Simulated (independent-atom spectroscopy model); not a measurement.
# Angle-resolved photoemission from 0.78 nm Bi₂Se₃ on SiC

Simulated: angle-resolved photoelectron peak ratio of a uniform film on a substrate, with effective attenuation lengths from TPP-2M inelastic mean free paths (nominal band gaps) corrected for elastic scattering by the single-scattering albedo, Dirac-Hartree-Slater cross sections, magic-angle geometry in the dipole approximation. Angles are from the surface normal. Film Bi₂Se₃ (6.61 g/cm³) on SiC (3.21 g/cm³), photon energy 1486.7 eV, peaks Bi 4f7/2 (film) and C 1s (substrate).

Attenuation lengths: 2.27 nm for the film peak in the film, 2.09 nm for the substrate peak in the film and 2.32 nm in the substrate.

The ratio is R = R∞·[1 − exp(−d/(L_f cos θ))]/exp(−d/(L_s cos θ)), with L_f and L_s the first two lengths and R∞ = 3.417 the ratio of the bulk signals, which holds the third.

```tsv
emission angle (°)	film/substrate ratio
0	1.45
10	1.47
20	1.56
30	1.72
40	2.01
45	2.23
50	2.53
55	2.96
```
